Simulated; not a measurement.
**Convergence notes, G0W0 on HCl (I4mm)**

HCl (I4mm) from a database structure, relaxed with r2SCAN+rVV10; one-shot G0W0 without spin-orbit coupling. The values are computed, spin-unpolarised, and not measurements.

```cif
data_structure
_symmetry_space_group_name_H-M 'I4mm'
_symmetry_Int_Tables_number 107
_cell_length_a 3.8372
_cell_length_b 3.8372
_cell_length_c 5.1437
_cell_angle_alpha 90.000
_cell_angle_beta 90.000
_cell_angle_gamma 90.000
_cell_volume 75.74
loop_
_atom_site_label
_atom_site_type_symbol
_atom_site_symmetry_multiplicity
_atom_site_Wyckoff_symbol
_atom_site_fract_x
_atom_site_fract_y
_atom_site_fract_z
_atom_site_occupancy
H1 H 2 a 0.00000 0.00000 0.70888 1
Cl1 Cl 2 a 0.00000 0.00000 0.95912 1
```

Gaps are read over the mesh points alone. G0W0 here is at a finite number of bands, screening cutoff and k mesh, not at the basis limit.
```csv
start,potentials,frequency model,mesh,empty bands,screening cutoff (eV),Kohn-Sham gap (eV),G0W0 gap (eV),rough cost
r2SCAN,PAW,contour deformation,6×6×6,61,80,5.90,8.78,4 core-minutes
r2SCAN,PAW,contour deformation,6×6×6,142,140,5.90,8.96,13 core-minutes
r2SCAN,PAW,contour deformation,6×6×6,261,210,5.90,9.04,40 core-minutes
HSE06,PAW,contour deformation,6×6×6,142,140,6.75,9.18,15 core-minutes
LDA,PAW,contour deformation,6×6×6,142,140,4.84,8.24,11 core-minutes
PBE,PAW,contour deformation,6×6×6,142,140,5.26,8.57,11 core-minutes
r2SCAN,PAW,Godby-Needs pole,6×6×6,142,140,5.90,8.91,14 core-minutes
r2SCAN,PAW,contour deformation,8×8×8,61,80,5.90,8.78,17 core-minutes
```

The quasiparticle gap on this mesh is 9.04 eV (direct at Γ), against 5.90 eV from r2SCAN: +3.14 eV. Renormalisation factors Z lie between 0.82 and 0.88.

Raising bands and cutoff together moves the gap by +0.18 eV (80 to 140 eV), then +0.08 eV (140 to 210 eV); the last step is still large, so the basis limit isn't reached. Starting from HSE06 (6.75 eV against r2SCAN's 5.90 eV) gives 9.18 eV, +0.22 eV from G0W0@r2SCAN at the same screening cutoff. Starting from LDA (4.84 eV against r2SCAN's 5.90 eV) gives 8.24 eV, -0.72 eV from G0W0@r2SCAN at the same screening cutoff. Starting from PBE (5.26 eV against r2SCAN's 5.90 eV) gives 8.57 eV, -0.39 eV from G0W0@r2SCAN at the same screening cutoff. The Godby-Needs plasmon pole differs from contour deformation by -0.05 eV. An 8×8×8 mesh in place of 6×6×6 changes the opening over r2SCAN by -0.01 eV (the gap on the mesh by 0.00 eV). r2SCAN runs take a wave cutoff of 500 eV.

Hardware for the timed runs behind this: 2 threads of Intel Xeon at 2.5 GHz (Skylake/Cascade Lake). The hosts were shared with other jobs. The program was a development build.
